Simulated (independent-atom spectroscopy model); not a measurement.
**CsRb₂GdCl₆: ion backscattering**

Material: CsRb₂GdCl₆, density 2.673 g/cm³ (from a DFT-relaxed cell). Simulated ion backscattering from a thin film (Rutherford cross sections with L'Ecuyer screening, mean atomic weights, no energy loss or resonances); ideal resolution, and atoms about as light as the ion give no peak.

Conditions: 2.3 MeV ⁴He ions, scattering angle 120°.

| energy (keV) | assignment | relative intensity | kinematic factor | cross section (b/sr) |
| --- | --- | --- | --- | --- |
| 1636 | Cl | 42.1 | 0.7115 | 0.495 |
| 1998 | Rb | 67.1 | 0.8688 | 2.37 |
| 2101 | Cs | 74.0 | 0.9136 | 5.22 |
| 2131 | Gd | 100.0 | 0.9265 | 7.05 |

Question: How do the shares of the listed intensity compare with the atomic fractions?

Answer: Gd: 35.3 % of the intensity, 10.0 % of the atoms; Cs: 26.1 % of the intensity, 10.0 % of the atoms; Rb: 23.7 % of the intensity, 20.0 % of the atoms; Cl: 14.9 % of the intensity, 60.0 % of the atoms. The Rutherford cross section grows roughly as Z².
